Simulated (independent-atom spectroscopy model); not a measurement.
# Photoelectron survey of Mg₃Si₄H₂O₁₂

Material: Mg₃Si₄H₂O₁₂, density 2.695 g/cm³ (from a DFT-relaxed cell). Simulated survey. Each area is atoms × Dirac-Hartree-Slater cross section × dipole angular factor (unpolarised light) × TPP-2M mean free path, with flat transmission and tabulated elemental binding energies, so there are no chemical shifts. The TPP-2M gap parameter is set to 0, which shortens the paths if the solid is an insulator. Listed are full shells bound by more than 14 eV, with kinetic energy above 150 eV and area above 1 % of the strongest (a doublet is listed only if both partners pass the cuts on binding and kinetic energy, and then whole if its stronger partner passes 1 %); Auger lines and the 2s levels of N, O and F are left out, and shallow levels are bands in real solids.

Conditions: photon energy 1486.7 eV, 54.7° between source and analyser.

Peaks as binding energy (eV) (assignment, relative intensity): 49.3 (Mg 2p, 3.9), 88.6 (Mg 2s, 6.7), 99.2 (Si 2p3/2, 8.2), 99.8 (Si 2p1/2, 4.2), 149.7 (Si 2s, 14.2), 532.0 (O 1s, 100.0), 1303.0 (Mg 1s, 32.7).

No peak is listed for H: its lines are not excited, lie outside the range or fall under the cut.
